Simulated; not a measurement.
Ca (fcc (Cu type), space group No. 225) at seven volumes, LDA in a plane-wave PAW code, scaled uniformly. One row is withheld.

| V (Å³/atom) | P (GPa) |
|---|---|
| 34.564 | 2.07 |
| 35.703 | ? |
| 36.842 | 0.61 |
| 37.982 | 0.00 |
| 39.121 | -0.54 |
| 40.261 | -1.02 |
| 41.400 | -1.44 |

Q: Fit the shown pressures and predict the withheld one.

A: P = (3/2)B₀(x^(7/2) − x^(5/2))[1 + (3/4)(B′ − 4)(x − 1)] with x = (V₀/V)^(2/3). Least squares on the six rows gives V₀ = 37.982 Å³/atom, B₀ = 19.1 GPa, B′ = 3.02. At V = 35.703, x = 1.0421 and P = 1.30 GPa. The run itself gave 1.29 GPa.

Space group Fm-3m (fcc (Cu type)). The cell was relaxed with LDA under the symmetry of its start.

Potentials: the earlier of the program's two PAW sets. The files were generated under PBE; for other functionals the program regenerates the frozen cores, and for LDA and PBEsol the local potential too.
